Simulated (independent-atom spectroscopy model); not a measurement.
**X-ray reflectivity of TiO₂ / W / NiO / Al₂O₃**

Model calculation of the specular X-ray reflectivity by Parratt recursion with Névot-Croce roughness and Henke factors; no beam divergence or background; θ is the grazing angle of incidence, not 2θ. Photon energy 8047.8 eV; layers from the top.

```
layer  density (g/cm³)  thickness (nm)  roughness of its top (nm)
 TiO₂             3.68            6.43                       0.25
    W            17.41              14                       0.52
  NiO             6.25            7.72                       0.99
Al₂O₃             3.95       substrate                       0.18
```

```
θ (°)  log₁₀ R
 0.08    -0.01
 0.11    -0.02
 0.14    -0.02
 0.17    -0.03
  0.2    -0.03
 0.23    -0.04
 0.26    -0.05
 0.29    -0.06
 0.32    -0.08
 0.35    -0.09
 0.38    -0.12
 0.41    -0.15
 0.44    -0.20
 0.47    -0.26
  0.5    -0.34
 0.53    -0.47
 0.56    -0.70
 0.59    -1.14
 0.62    -1.63
 0.65    -1.37
 0.68    -1.19
 0.71    -1.24
 0.74    -1.45
 0.77    -1.82
  0.8    -2.15
 0.83    -2.16
 0.86    -2.09
 0.89    -2.12
 0.92    -2.22
 0.95    -2.37
 0.98    -2.55
 1.01    -2.81
 1.04    -3.15
 1.07    -3.64
  1.1    -4.27
 1.13    -3.81
 1.16    -3.27
 1.19    -2.97
 1.22    -2.85
 1.25    -2.87
 1.28    -3.01
 1.31    -3.21
 1.34    -3.28
 1.37    -3.19
  1.4    -3.15
 1.43    -3.20
 1.46    -3.33
 1.49    -3.45
 1.52    -3.48
 1.55    -3.51
 1.58    -3.64
 1.61    -3.94
 1.64    -4.46
 1.67    -5.05
  1.7    -4.88
 1.73    -4.74
 1.76    -4.66
 1.79    -4.48
 1.82    -4.34
 1.85    -4.35
```

The reflectivity stays below one half from 0.5° on. Away from its ends the grid shows 5 minima deeper than 0.02 in log₁₀ R, and log₁₀ R is -4.3 at 1.85°.
